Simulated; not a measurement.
An input:

Input:
```yaml
crystal:
  lattice:
    - [0.0, 2.4287704804, 2.4287704804]
    - [2.4287704804, 0.0, 2.4287704804]
    - [2.4287704804, 2.4287704804, 0.0]
  atoms:
    - { symbol: Co, position: [0.0, 0.0, 0.0] }
    - { symbol: Mo, position: [0.5, 0.5, 0.5] }
kpoints:
  mp_grid: { grid: [15, 15, 15] }
basis: { xc_grid: 2 }
hamiltonian:
  xc: pbe
  pseudopotentials: { kind: paw }
scf:
  occupations: { method: gaussian, width: 0.1 }
relax:
  f_tol: 0.01
  max_steps: 60
  cell: { stress_tol: 0.015 }
output: { eigenvalues: true }
```

### Question
How many symmetry operations and irreducible k-points will the run report?

### Answer
48 operations, 120 of 3375 k-points.

### Question
With a cutoff of 420 eV, how many plane waves at Γ?

### Answer
537.

It took around 10 core-seconds (rough) on shared server cores.

Space group Fm-3m (rock salt). The start of the workflow was typed in or built on a structure type; neither database checked (COD, Materials Project) lists it. Whether it is the stable phase at ambient conditions was not checked. The PBE relaxation kept the symmetry of its start; whether a distortion lowers the energy is not shown. The run is not spin-polarised. Its formation energy is positive at this level, so the cell may be metastable or incomplete.

Potentials: the later of the program's two PAW sets.

The program is a plane-wave DFT code.
